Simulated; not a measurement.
SnH:
```
CELL_PARAMETERS angstrom
      4.71749     0.00000     0.00000
     -2.35875     4.08547     0.00000
      0.00000     0.00000    35.00000
ATOMIC_POSITIONS crystal
  Sn 0.33333 0.66667 0.48827
  Sn 0.66667 0.33333 0.51173
  H  0.33333 0.66667 0.43863
  H  0.66667 0.33333 0.56137
```
The layer is periodic in x and y and isolated along z.

In-plane strain on the PBE-relaxed layer, atoms relaxed; DFT-PBE with PAW potentials. Strained cells keep their symmetry and size, so buckling under compression is not allowed; words on stability below refer to the unstrained layer.

```
strain x / y (%)  ΔE (meV/atom)  tension xx (N/m)  tension yy (N/m)  thickness (Å)
----------------  -------------  ----------------  ----------------  -------------
-4 / -4                    19.3             -1.73             -1.73           4.38
-2 / -2                     4.6             -0.80             -0.80           4.34
-1 / 0                      0.4             -0.30             -0.09           4.30
0 / 0                       0.0              0.00              0.00           4.30
1 / 0                       [?]               [?]               [?]            [?]
2 / 2                       [?]               [?]               [?]            [?]
4 / 4                      16.1              1.17              1.17           4.22
```

Problem. Complete the blanks.

Solution. 
- 1 / 0, ΔE (meV/atom): 0.4
- 1 / 0, tension xx (N/m): 0.28
- 1 / 0, tension yy (N/m): 0.08
- 1 / 0, thickness (Å): 4.29
- 2 / 2, ΔE (meV/atom): 4.2
- 2 / 2, tension xx (N/m): 0.67
- 2 / 2, tension yy (N/m): 0.67
- 2 / 2, thickness (Å): 4.26

Space group P-3m1 (capped honeycomb (chair)-type). The layer was typed in or built on a layer type; whether it exists free-standing was not checked. The cell was relaxed with PBE under the symmetry of its start; its stability against distortions is not shown here. Scalar-relativistic: spin–orbit coupling is off unless named, which matters more the heavier the elements.

Potentials: the later of the program's two PAW sets.
